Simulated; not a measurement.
BP (NiAs type, space group No. 194) at seven volumes, DFT-PBEsol with PAW potentials, shape and atoms relaxed at each. One row is withheld.

```tsv
V (Å³/atom)	P (GPa)
9.196	18.87
9.499	11.63
9.802	5.40
10.105	0.00
10.408	-4.61
10.711	?
11.014	-11.98
```

### Question
Fit the shown pressures and predict the withheld one.

### Answer
Third-order Birch–Murnaghan: P = (3/2)B₀(x^(7/2) − x^(5/2))[1 + (3/4)(B′ − 4)(x − 1)] with x = (V₀/V)^(2/3). Least squares on the six rows gives V₀ = 10.106 Å³/atom, B₀ = 165.6 GPa, B′ = 4.01. At V = 10.711, x = 0.9620 and P = -8.57 GPa. The run itself gave -8.56 GPa.

Space group P6_3/mmc (NiAs type). A made-up cell: these elements were put on the sites of a structure type; neither database checked (COD, Materials Project) lists it. It is not the phase usual at ambient conditions (space group No. 216). Symmetry was held in the PBEsol relaxation. At this level the phase is dynamically unstable (imaginary phonons).

Potentials: the earlier of the program's two PAW sets. The files were generated under PBE; for other functionals the program regenerates the frozen cores, and for LDA and PBEsol the local potential too.
